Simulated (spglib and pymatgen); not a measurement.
**WBr6 structure problem**

A powder of WBr$_{6}$ is trigonal.

Simulated powder pattern, Co Kα, λ = 1.79026 Å (kinematic, ideal powder, no thermal factors, no anomalous dispersion; the 18 strongest lines at most, above 1 %, up to 2θ = 90°):

```
2θ (°)  I/Imax (%)
------  ----------
17.26           24
19.03           60
21.51           42
29.51           10
34.38          6.2
34.93          8.7
36.29          100
43.83          8.4
47.44          7.0
47.86           42
50.77          7.3
55.08          8.0
56.41           29
58.17          7.3
63.53           22
68.95           13
69.54          6.4
77.05           10
```

### Question
Index the lines and give the lattice centring and cell parameters.

### Answer
Centring R, a = b = 6.560 Å, c = 17.897 Å, α = β = 90.00°, γ = 120.00°. Lines: 17.26° (0003), 19.03° (1 0 -1 1), 21.51° (0 1 -1 2), 29.51° (1 0 -1 4), 34.38° (0 1 -1 5), 34.93° (0006), 36.29° (1 1 -2 3)+(2 -1 -1 3), 43.83° (0 2 -2 4), 47.44° (2 0 -2 5), 47.86° (1 1 -2 6)+(2 -1 -1 6), 50.77° (1 2 -3 2)+(3 -2 -1 2), 55.08° (2 1 -3 4)+(3 -1 -2 4), 56.41° (3 0 -3 0), 58.17° (1 2 -3 5)+(3 -2 -1 5), 63.53° (2 -1 -1 9)+(1 1 -2 9), 68.95° (4 -2 -2 3)+(2 2 -4 3), 69.54° (4 -3 -1 1)+(1 3 -4 1), 77.05° (4 -2 -2 6)+(2 2 -4 6). The structure behind the pattern has space group R-3, hexagonal axes (No. 148); the lines alone need not fix it.

Coordinates from mp-28483 of the Materials Project (computed, not measured). Worked out with spglib and pymatgen to 0.01 Å.
